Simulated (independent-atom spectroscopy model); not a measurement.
## SmIn₆Cu₆: ion backscattering

Material: SmIn₆Cu₆, density 8.587 g/cm³ (from a DFT-relaxed cell). Simulated ion backscattering from a thin film (Rutherford cross sections with L'Ecuyer screening, mean atomic weights, no energy loss or resonances); ideal resolution, and atoms about as light as the ion give no peak.

Input settings:

```yaml
task: "rbs"
elements: ["Sm", "In", "Cu"]
counts: [1, 6, 6]
density: 8.587   # g/cm^3
ion: "Li"
ion_energy: 3.0   # MeV
scattering_angle: 170   # deg
```

Conditions: 3 MeV ⁷Li ions, scattering angle 170°.

```tsv
energy (keV)	assignment	relative intensity	kinematic factor	cross section (b/sr)
1932	Cu	34.6	0.6440	1.07
2353	In	100.0	0.7844	3.11
2492	Sm	26.7	0.8308	4.97
```
